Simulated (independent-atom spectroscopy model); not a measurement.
X-ray reflectivity of AlAs / GaN

Simulated: specular X-ray reflectivity by Parratt recursion with Névot-Croce roughness and Henke factors; no beam divergence or background; θ is the grazing angle of incidence, not 2θ. Photon energy 17479.3 eV; layers from the top.

| layer | density (g/cm³) | thickness (nm) | roughness of its top (nm) |
| --- | --- | --- | --- |
| AlAs | 3.29 | 4.44 | 0.11 |
| GaN | 6.15 | substrate | 0.66 |

(θ (°), log₁₀ R): (0.100, -0.04), (0.150, -0.14), (0.200, -1.91), (0.250, -4.36), (0.300, -3.22), (0.350, -2.96), (0.400, -2.98), (0.450, -3.13), (0.500, -3.36), (0.550, -3.67), (0.600, -4.07), (0.650, -4.50), (0.700, -4.72), (0.750, -4.66), (0.800, -4.59), (0.850, -4.59), (0.900, -4.67), (0.950, -4.79), (1.000, -4.95), (1.050, -5.10), (1.100, -5.23), (1.150, -5.32), (1.200, -5.37), (1.250, -5.42), (1.300, -5.48), (1.350, -5.55), (1.400, -5.62), (1.450, -5.70), (1.500, -5.77), (1.550, -5.84), (1.600, -5.90), (1.650, -5.96), (1.700, -6.02), (1.750, -6.08), (1.800, -6.14), (1.850, -6.19), (1.900, -6.25), (1.950, -6.30), (2.000, -6.36), (2.050, -6.41)

The reflectivity stays below one half from 0.2° on. Away from its ends the grid shows 2 minima deeper than 0.02 in log₁₀ R, and log₁₀ R is -6.4 at 2.05°.
